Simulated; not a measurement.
## YbSi2Au2, relaxation

input.yaml:

```yaml
crystal:
  lattice:
    - [-0.005968, 4.339665, 0.01864]
    - [4.334116, -0.005968, -0.000766]
    - [2.164972, 2.144999, -5.043852]
  atoms:
    - { symbol: Au, position: [0.772013, 0.249172, 0.490463] }
    - { symbol: Au, position: [0.193332, 0.754871, 0.503454] }
    - { symbol: Yb, position: [0.949511, 0.020715, 0.004361] }
    - { symbol: Si, position: [0.398838, 0.393857, 0.232969] }
    - { symbol: Si, position: [0.596476, 0.632343, 0.767828] }
kpoints:
  mp_grid: { grid: [5, 5, 4], shift: [0.5, 0.5, 0.0] }
magnetization:
  spin_polarized: true
scf:
  occupations: { method: gaussian, width: 0.0112 }
  lower_state_search: "off"
hamiltonian:
  pseudopotentials: { kind: paw }
  xc: pbe
  hubbard:
    projectors: all-electron-ortho-atomic
    sites: [{ species: Yb, l: f, u_eff: 6.59 }]
basis:
  ecutwfc: 420
  fft_grid_basis: typed
relax:
  max_steps: 60
  cell: { p_target: 0.0 }
output:
  forces: true
  stress: true
  eigenvalues: true
  populations: true
  elf: true
  write_potential: true
  volumetric_format: npy
  dos:
    e_range: [-12, 8]
    de: 0.05
    projected: { site_lists: { Au: [Au], Si: [Si], Yb: [Yb] } }
  bader: false
checkpoint:
  read: saved_state
```

The command:

```bash
dft run input.yaml --threads 2 --pin off --max-ram 4096MiB --backend cpu --events-out ev --progress --plain --runs-dir out
```

Origin of the cell: a strained cell with displaced atoms, so it need not be a known compound.

The saved state is a converged single point of the same cell.

Steps («new basis» is an SCF on plane waves selected anew at the same cell):

| step | ΔF (meV/atom) | max force component (eV/Å) | P (GPa) | volume (Å³) | SCF iterations | step was |
| --- | --- | --- | --- | --- | --- | --- |
| 1 | 0.0 | 1.248 | 2.56 | 95.03 | 7 | accepted |
| 2 | -43.2 | 0.258 | -0.80 | 97.02 | 10 | accepted |
| 3 | -46.1 | 0.139 | 1.34 | 94.91 | 9 | accepted |
| 4 | -47.8 | 0.020 | -0.04 | 96.07 | 9 | accepted |
| 5 | -47.9 | 0.012 | -0.01 | 96.04 | 6 | accepted |
| 6 | -47.9 | 0.001 | 0.00 | 96.02 | 6 | accepted |
| 7 | -47.9 | 0.001 | 0.00 | 96.02 | 7 | new basis |

Step 1, with forces in eV/Å:

```xyz
5
Lattice="-0.006 4.340 0.019 4.334 -0.006 -0.001 2.165 2.145 -5.044" Properties=species:S:1:pos:R:3:forces:R:3 pbc="T T T" step=1
Au    2.137    4.401   -2.460    0.558   -0.751   -0.096
Au    4.361    1.914   -2.536   -0.137    1.248    0.203
Yb    0.094    4.130   -0.004   -0.212    0.533    0.109
Si    2.209    2.228   -1.168    0.112   -0.202    0.318
Si    4.399    4.232   -3.862   -0.321   -0.828   -0.534
```

Step 2, with forces in eV/Å:

```xyz
5
Lattice="-0.002 4.371 -0.029 4.410 -0.002 -0.012 2.218 2.219 -5.054" Properties=species:S:1:pos:R:3:forces:R:3 pbc="T T T" step=2
Au    2.239    4.321   -2.529    0.131    0.038   -0.057
Au    4.444    2.066   -2.564    0.047    0.258    0.094
Yb    0.044    4.303   -0.020    0.016   -0.011   -0.034
Si    2.264    2.174   -1.188   -0.051   -0.188    0.064
Si    4.482    4.289   -3.910   -0.142   -0.098   -0.069
```

Step 3, with forces in eV/Å:

```xyz
5
Lattice="-0.004 4.376 0.004 4.361 -0.004 -0.012 2.193 2.181 -4.978" Properties=species:S:1:pos:R:3:forces:R:3 pbc="T T T" step=3
Au    2.231    4.295   -2.482    0.007   -0.018   -0.011
Au    4.407    2.100   -2.503   -0.003    0.016    0.009
Yb    0.041    4.297    0.005    0.000   -0.001   -0.001
Si    2.228    2.107   -1.161    0.006    0.012    0.139
Si    4.411    4.288   -3.824   -0.010   -0.010   -0.135
```

Step 4, with forces in eV/Å:

```xyz
5
Lattice="-0.001 4.372 -0.011 4.374 -0.001 -0.006 2.194 2.198 -5.033" Properties=species:S:1:pos:R:3:forces:R:3 pbc="T T T" step=4
Au    2.235    4.297   -2.524    0.007   -0.002   -0.001
Au    4.420    2.113   -2.524   -0.006    0.002    0.005
Yb    0.043    4.293   -0.010    0.000    0.001    0.001
Si    2.234    2.114   -1.166    0.003   -0.006   -0.020
Si    4.421    4.297   -3.881   -0.004    0.005    0.016
```

Step 7, with forces in eV/Å:

```xyz
5
Lattice="-0.003 4.369 -0.009 4.369 -0.003 -0.009 2.193 2.194 -5.039" Properties=species:S:1:pos:R:3:forces:R:3 pbc="T T T" step=7
Au    2.233    4.291   -2.528    0.001    0.000    0.000
Au    4.414    2.110   -2.528   -0.001    0.000    0.000
Yb    0.041    4.290   -0.008    0.000    0.000    0.000
Si    2.231    2.108   -1.168    0.001    0.000    0.000
Si    4.416    4.293   -3.888    0.000    0.001    0.000
```

```yaml
Free_energy_lowered_by: 47.9 meV/atom
Volume_change: 1.04 %
Final_pressure: 0.00 GPa
Relaxation_steps_listed: 7
Gap_on_the_mesh: none (metal)
```

Caveats: no spin-orbit coupling, though heavy elements are present; spin is on but no moment was typed; the k mesh is coarse if the cell is a metal.

The run took 2.1 min on 2 threads of Arm Neoverse V1, with other jobs on the host, peak memory 0.66 GiB, from a saved density.
